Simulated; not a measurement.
Input file for the program:

Input:
```yaml
crystal:
  lattice:
    - [4.1481157564, 0.0, 0.0]
    - [-2.0740578782, 3.5923736229, 0.0]
    - [0.0, 0.0, 31.0]
  periodic: [true, true, false]
  atoms:
    - { symbol: Sr, position: [0.3333333333, 0.6666666667, 0.4583881716] }
    - { symbol: O, position: [0.6666666667, 0.3333333333, 0.4623826841] }
    - { symbol: O, position: [0.3333333333, 0.6666666667, 0.5376173159] }
    - { symbol: Sr, position: [0.6666666667, 0.3333333333, 0.5416118284] }
kpoints:
  mp_grid: { grid: [6, 6, 1] }
hamiltonian:
  xc: hse06
  pseudopotentials: { kind: paw }
scf:
  n_extra_bands: 6
  occupations: { method: fixed }
output:
  eigenvalues: true
  eigenstates:
    e_range: [-9.0, 6.4]
    kpoints:
      - [0.333333, 0.333333, 0.0]  # VBM
      - [0.0, 0.0, 0.0]  # CBM
      - [0.0, 0.0, 0.0]  # GAMMA
      - [0.5, 0.0, 0.0]  # M
      - [0.3333333333, 0.3333333333, 0.0]  # K
```

Output (shortened):

```
Pseudopotential: Sr, paw, valence charge 10
Pseudopotential: O, paw, valence charge 6
Functional definition: HSE06
davidson cushion auto → on  (no smearing: the cushion is to keep the highest requested band from converging to the state above it …
Crystal: 4 atoms, lattice volume = 461.949 Å³
Basis set: ecut = 420 eV, 8893 PW (Γ)
Bands: 22, of which v1, the nominal top of the filled ones, is band 16 counted from 1 (15 counted from 0)
Symmetry: 12 space group operations
Space group: P-3m1 (ITA 164), of the structure as read, at distance tolerance 7.7e-5 Å
k-points: 7 of 36
SCF iter   1: F=—  HF=-8228.288502 eV  |F-HF|=—  |Δ(HF+E_count)|=         —  Δρ=1.42e-3  dr2=1.66e-2  ethr=1.77e-3  ⟨swp⟩=16.0  Hψ=1075  notcnv=0
preconditioner: auto → none
SCF iter   2: F=—  HF=-8228.295356 eV  |F-HF|=—  |Δ(HF+E_count)|=   6.85e-3  Δρ=2.11e-3  dr2=2.02e-2  ethr=5.19e-5  ⟨swp⟩=5.7  Hψ=607  notcnv=0  defer=2
iter 3 solved again at ethr=9.38e-7 eV; its pass at ethr=5.19e-5 eV (dr2=3.00e-4 eV) is discarded
SCF iter   3: F=-8228.292739 eV  HF=-8228.291998 eV  |F-HF|=7.41e-4  |Δ(HF+E_count)|=   3.36e-3  Δρ=3.17e-4  dr2=3.40e-4  ethr=9.38e-7  ⟨swp⟩=5.3  Hψ=943  notcnv=0  defer=1
SCF 1 stopped early in 3 iterations: F = -8228.292739 eV  dr2 = 3.40e-4
Crystal: 4 atoms, lattice volume = 461.949 Å³
Exchange kernel: α = 0.2500, screened, ω = 0.2079 Å⁻¹, Wigner–Seitz truncation, v(0) = 1046.8440 eV·Å³, q-mesh 6×6×1, nearest image of the exchange supercell L …
Frozen-core exchange: fock
SCF iter   1: F=—  HF=-8232.896587 eV  |F-HF|=—  |Δ(HF+E_count)|=         —  Δρ=3.47e-3  dr2=1.12e-1  ethr=1.06e-5  ⟨swp⟩=13.0  Hψ=902  notcnv=1
preconditioner: auto → none
SCF iter   2: F=—  HF=-8232.879681 eV  |F-HF|=—  |Δ(HF+E_count)|=   1.69e-2  Δρ=4.18e-3  dr2=6.33e-2  ethr=1.06e-5  ⟨swp⟩=6.1  Hψ=676  notcnv=0
SCF iter   3: F=—  HF=-8232.866488 eV  |F-HF|=—  |Δ(HF+E_count)|=   1.32e-2  Δρ=8.91e-4  dr2=4.34e-3  ethr=1.06e-5  ⟨swp⟩=5.1  Hψ=572  notcnv=0
SCF iter   4: F=—  HF=-8232.877072 eV  |F-HF|=—  |Δ(HF+E_count)|=   1.06e-2  Δρ=4.00e-4  dr2=1.34e-3  ethr=9.33e-6  ⟨swp⟩=5.4  Hψ=536  notcnv=0  defer=4
SCF iter   5: F=—  HF=-8232.876721 eV  |F-HF|=—  |Δ(HF+E_count)|=   3.50e-4  Δρ=5.82e-5  dr2=2.17e-5  ethr=3.97e-6  ⟨swp⟩=4.3  Hψ=455  notcnv=0  defer=3
SCF iter   6: F=-8232.876832 eV  HF=-8232.876835 eV  |F-HF|=3.57e-6  |Δ(HF+E_count)|=   1.14e-4  Δρ=4.31e-5  dr2=6.64e-6  ethr=4.30e-8  ⟨swp⟩=5.9  Hψ=627  notcnv=0  defer=3
SCF 2 stopped early in 6 iterations: F = -8232.876832 eV  dr2 = 6.64e-6
hybrid outer 1: dexx = +1.274e-2 eV, tail = 2.87e-5 eV
Crystal: 4 atoms, lattice volume = 461.949 Å³
Exchange kernel: α = 0.2500, screened, ω = 0.2079 Å⁻¹, Wigner–Seitz truncation, v(0) = 1046.8440 eV·Å³, q-mesh 6×6×1, nearest image of the exchange supercell L …
Frozen-core exchange: fock
SCF iter   1: F=—  HF=-8232.876799 eV  |F-HF|=—  |Δ(HF+E_count)|=         —  Δρ=2.81e-5  dr2=2.61e-6  ethr=4.48e-7  ⟨swp⟩=2.6  Hψ=348  notcnv=0
preconditioner: auto → none
iter 2 solved again at ethr=4.51e-10 eV; its pass at ethr=7.70e-9 eV (dr2=1.44e-7 eV) is discarded
SCF iter   2: F=—  HF=-8232.876798 eV  |F-HF|=—  |Δ(HF+E_count)|=   2.22e-7  Δρ=7.48e-6  dr2=1.72e-7  ethr=4.51e-10  ⟨swp⟩=3.9  Hψ=910  notcnv=0  defer=1
SCF iter   3: F=—  HF=-8232.876798 eV  |F-HF|=—  |Δ(HF+E_count)|=   6.70e-9  Δρ=4.12e-6  dr2=1.64e-7  ethr=4.51e-10  ⟨swp⟩=5.4  Hψ=539  notcnv=0  defer=1
SCF iter   4: F=-8232.876798 eV  HF=-8232.876798 eV  |F-HF|=2.13e-8  |Δ(HF+E_count)|=   4.33e-8  Δρ=2.22e-6  dr2=4.90e-8  ethr=4.36e-10  ⟨swp⟩=3.1  Hψ=380  notcnv=0
SCF 3 converged in 4 iterations: F = -8232.876798 eV  dr2 = 4.90e-8
hybrid outer 2: dexx = +2.451e-7 eV, tail = 1.04e-7 eV, Δε = 3.78e-3 eV (about 3.26e-4 eV left of the loop's levels)
NSCF: frozen V_eff on 5 k-points
hybrid SCF converged: 2 outer / 10 inner (+3 warm-up), last move |dexx| = 2.45e-7 eV, tail = 1.04e-7 eV
Stability not checked (fock_operator)
Free energy (F): -8232.876798 eV
Frozen-core exchange: fock
Harris-Foulkes:  -8232.876799 eV  (|F-HF|=2.13e-8)
Internal energy: -8232.876798 eV  (E = F + TS)
E sigma→0 (E₀):  -8232.876798 eV
Fermi energy:    -4.063200 eV
--- Per-component energies (eV) ---
  E_band       = -524.846341
  E_kinetic    = 847.150934
  E_local      = -40812.001301  (includes V_loc(G=0)·N_el)
  E_nonlocal   = 496.674759
  E_hartree    = 19835.096028
  E_xc         = -398.032756
  E_vxc        = -411.767945  (∫ρ·V_xc dr)
  E_exx        = -85.701324  (= α·E_x^exact, valence–valence)
  E_paw        = -5723.697828  (= ΣΔE_a)
  E_vpaw       = -143.697873  (= ΣTr[D̂ρ^β])
  E_aug_tail   = 0.004776  (compensation charges beyond the density's cutoff)
  E_ewald      = 17608.427265
  E_core_change = -0.797350  (= ΣΔE_core)
  E_smearing   =  0.000000  (= −TS)
  E_closure    =  0.000000  (closes the sum)
  Σ components = -8232.876798   (vs F -8232.876798, Δ=-1.82e-12)
  [band-id]    e_kinetic+e_local+e_nonlocal+2·e_hartree+e_vxc+2·e_exx+e_vpaw+e_augmentation_tail = -524.847244   (vs E_band -524.846341, Δ=-9.03e-4)
--- Band table (eV; the first three rows and the last of 7) ---
  k-point 0: bands = ["-38.4641", "-38.3557", "-21.0891", "-20.7383", "-19.2419", "-19.2419", "-19.0678", "-19.0650", "-19.0650", "-18.9004", "-5.1902", "-5.1902", "-5.1661", "-5.1661", "-4.7756", "-4.7200", "-0.9961", "-0.5431", "0.2812", "0.4258", "1.0793", "1.5004"]
  k-point 1: bands = ["-38.4502", "-38.3545", "-21.3069", "-21.1033", "-19.3606", "-19.2808", "-19.1257", "-19.0803", "-18.6431", "-18.4965", "-5.3271", "-5.2385", "-5.0179", "-4.9576", "-4.8043", "-4.6811", "-0.6207", "-0.2453", "0.6331", "0.7439", "1.5184", "1.8212"]
  k-point 2: bands = ["-38.4187", "-38.3560", "-21.6699", "-21.5999", "-19.3803", "-19.3537", "-19.1486", "-19.1142", "-18.1351", "-17.9841", "-5.4452", "-5.2057", "-4.8437", "-4.6890", "-4.6558", "-4.5135", "0.3298", "0.6242", "1.6072", "1.6812", "2.4782", "2.6942"]
  k-point 6: bands = ["-38.3760", "-38.3760", "-21.8681", "-21.8681", "-19.5498", "-19.2512", "-19.2512", "-19.2431", "-17.6667", "-17.6667", "-5.2332", "-5.2332", "-4.7754", "-4.7754", "-4.4501", "-4.0632", "1.4537", "1.7718", "1.9428", "2.6074", "2.6074", "3.2005"]
  the weakly bound empty levels are not read free of the cell's end (exact_exchange)
```

Cost: about 9 core-minutes (a rough figure) on shared cores.

The points marked VBM and CBM come from a semilocal run.

The layer was typed in or built on a layer type; whether it exists free-standing was not checked. Symmetry was held in the r²SCAN+D4 relaxation; whether a distortion lowers the energy is not shown. Spin–orbit coupling is left out wherever it is not named.

Potentials: the later of the program's two PAW sets.

The program is a plane-wave DFT code.
